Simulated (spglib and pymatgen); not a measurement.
## SiO2 in P4₃2₁2

```cif
data_O8Si4
_chemical_formula_sum 'Si4 O8'
_space_group_name_H-M_alt 'P43212'
_space_group_IT_number 96
_space_group_name_Hall 'P 4nw 2abw'
_cell_length_a 4.97559
_cell_length_b 4.97559
_cell_length_c 6.90089
_cell_angle_alpha 90.000
_cell_angle_beta 90.000
_cell_angle_gamma 90.000
loop_
_atom_site_label
_atom_site_type_symbol
_atom_site_symmetry_multiplicity
_atom_site_Wyckoff_symbol
_atom_site_fract_x
_atom_site_fract_y
_atom_site_fract_z
_atom_site_occupancy
Si1 Si 4 a 0.19675 0.19675 0.00000 1
O1 O 8 b 0.38961 0.26176 0.18204 1
```

### Question
How many optical modes are there at Γ, of which symmetry, and which show in IR and Raman spectra?

### Answer
Point group 422, 12 atoms in the primitive cell, 36 modes. Γ = 4A1 + 5A2 + 5B1 + 4B2 + 9E. Acoustic: A2 + E. IR active: 4A2 + 8E. Raman active: 4A1 + 5B1 + 4B2 + 8E. Silent: none. (Labels as in phonopy's character tables, standard setting.)

Structure: Materials Project mp-7029, relaxed with DFT. By spglib and pymatgen, symprec 0.01 Å.
